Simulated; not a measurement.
Values for one crystal, relaxed and computed with DFT-PBEsol with PAW potentials; other levels are named.

```yaml
volume_per_atom: 19.29 Å³
electronic_character: metallic (no gap)
Bulk modulus (Birch–Murnaghan fit): 118 GPa
Pressure derivative B′: 4.8
Formation energy from the elements (no fitted shifts): -0.094 eV/atom
Density of states at the Fermi level: 0.13 states/eV per atom (mean over ±0.08 eV)
zone_centre_stability: no imaginary mode at Γ
```

Which of these materials gives this?
A) FeSb2, Pnnm (Fe on 2a, Sb on 4g)
B) LaNiO3, R-3c (La on 6a, Ni on 6b, O on 18e)
C) FeBiO3, cubic perovskite
D) MnSi, P2_13 (Mn on 4a, Si on 4a)

A, FeSb2, Pnnm (Fe on 2a, Sb on 4g)

The first step of the workflow began from a Materials Project structure, measured or hypothetical; the Crystallography Open Database files this formula in space group No. 58, but the cells were not matched. Whether it is the stable phase at ambient conditions was not checked. The PBEsol relaxation kept the symmetry of its start. The workflow began spin-polarised and lost its moments. The references are the lowest solids computed at this level, not always the standard phases. Scalar-relativistic: spin–orbit coupling is off unless named, which matters more the heavier the elements.

Potentials: the later of the program's two PAW sets.
